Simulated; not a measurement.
Data:

BN:
```yaml
crystal:
  lattice:
    - [4.42046, 0.00000, 0.00000]
    - [0.00000, 4.42046, 0.00000]
    - [0.00000, 0.00000, 4.42046]
  atoms:
    - { symbol: B, position: [0.25000, 0.00000, 0.50000] }
    - { symbol: B, position: [0.50000, 0.25000, 0.00000] }
    - { symbol: B, position: [0.50000, 0.75000, 0.00000] }
    - { symbol: B, position: [0.75000, 0.00000, 0.50000] }
    - { symbol: B, position: [0.00000, 0.50000, 0.75000] }
    - { symbol: B, position: [0.00000, 0.50000, 0.25000] }
    - { symbol: N, position: [0.25000, 0.50000, 0.00000] }
    - { symbol: N, position: [0.00000, 0.25000, 0.50000] }
    - { symbol: N, position: [0.00000, 0.75000, 0.50000] }
    - { symbol: N, position: [0.75000, 0.50000, 0.00000] }
    - { symbol: N, position: [0.50000, 0.00000, 0.75000] }
    - { symbol: N, position: [0.50000, 0.00000, 0.25000] }
```

This is the r²SCAN-relaxed structure.

Task: All from the unnamed program at the r²SCAN level (PAW), unless another level is named. Estimate the Bader charges.

Result: B +2.26, N -2.26 e.

Space group Pm-3n. The start of the workflow was typed in or built on a structure type; neither database checked (COD, Materials Project) lists it. It is not the phase usual at ambient conditions (space group No. 186, 194, 216). The r²SCAN relaxation kept the symmetry of its start; whether a distortion lowers the energy is not shown.

Potentials: the later of the program's two PAW sets.
